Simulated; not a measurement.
MoN in space group P-6m2 (No. 187; Mo on 1a, N on 1f) under volume change, plane-wave PAW PBE, shape and atoms relaxed at each volume.

| V (Å³/atom) | E − E(relaxed) (meV/atom) | P (GPa) |
|---|---|---|
| 9.262 | 105.2 | 40.11 |
| 9.567 | … | … |
| 9.873 | 10.4 | 11.24 |
| 10.178 | 0.0 | 0.00 |
| 10.483 | 9.3 | -9.54 |
| 10.789 | … | … |
| 11.094 | 75.7 | -24.46 |

Complete the blanks.


- 9.567, E − E(relaxed) (meV/atom): 44.1
- 9.567, P (GPa): 24.49
- 10.789, E − E(relaxed) (meV/atom): 35.4
- 10.789, P (GPa): -17.63

What does a third-order Birch–Murnaghan fit give for V₀, B₀ and B′?

V₀ = 10.18 Å³/atom, B₀ = 344 GPa, B′ = 4.5.

The cell is a constructed one: a structure type filled with these elements; the Crystallography Open Database copy checked does not list it. COD files the formula under space group No. 186, so this cell is another polymorph or a model. Whether it is the stable phase at ambient conditions was not checked. Symmetry was held in the PBE relaxation; its stability against distortions is not shown here. The run is not spin-polarised. The volume moved by 18 % from the start of the relaxation.

Potentials: the later of the program's two PAW sets.
